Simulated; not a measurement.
The relaxed structure here is a generated cell of ZnSnN2: the first start was made by a random draw of sites in a space group, and the end was not matched to a known phase here, so it may be hypothetical.

A relaxed structure of ZnSnN₂. Space group P-6m2 (No. 187). These are r2SCAN (plane waves to 500 eV, PAW, scalar-relativistic) values and carry that method's errors.

```cif
data_N2SnZn
_chemical_formula_sum 'N2 Sn1 Zn1'
_space_group_name_H-M_alt 'P 1'
_space_group_IT_number 1
_cell_length_a 3.63294
_cell_length_b 3.63294
_cell_length_c 4.47395
_cell_angle_alpha 90.000
_cell_angle_beta 90.000
_cell_angle_gamma 120.000
loop_
_space_group_symop_operation_xyz
  'x, y, z'
loop_
_atom_site_label
_atom_site_type_symbol
_atom_site_fract_x
_atom_site_fract_y
_atom_site_fract_z
_atom_site_occupancy
N1 N 0.33333 0.66667 0.00000 1
N2 N 0.00000 0.00000 0.50000 1
Sn1 Sn 0.00000 0.00000 0.00000 1
Zn1 Zn 0.33333 0.66667 0.50000 1
```

| Item | Result |
|---|---|
| Volume per atom | 12.78 Å³ |
| Band gap | zero (metallic) |
| Density of states at the Fermi level | about 0.081 states/eV/atom (0.05 eV Fermi–Dirac broadening, 15×15×11 k-mesh) |
| Shortest distances | N–Zn 2.10 Å; N–Sn 2.10 Å; N–N 3.07 Å; Sn–Zn 3.07 Å |
| k-mesh | 15×15×11 |

Band energies at high-symmetry points (eV from the Fermi level; labels of this space group; no spin-orbit coupling), from −5 eV up to 5.0 eV:

| point | energies |
|---|---|
| Γ | -3.52 -3.52 -1.34 -1.30 -0.31 -0.31 2.60 |
| M | -4.37 -3.73 -2.83 -1.36 1.63 |
| K | -3.64 -3.50 -3.43 -2.49 3.93 |
| A | -3.07 -3.07 -2.89 -0.38 -0.38 2.52 4.77 |
| L | -4.27 -2.00 -1.88 -0.56 3.12 4.84 |
| H | -3.54 -1.04 0.11 |

No spin polarisation in the result.

It was reached from a disturbed copy of a P4mm (No. 99) cell, against which it lies -0.48 eV/atom.
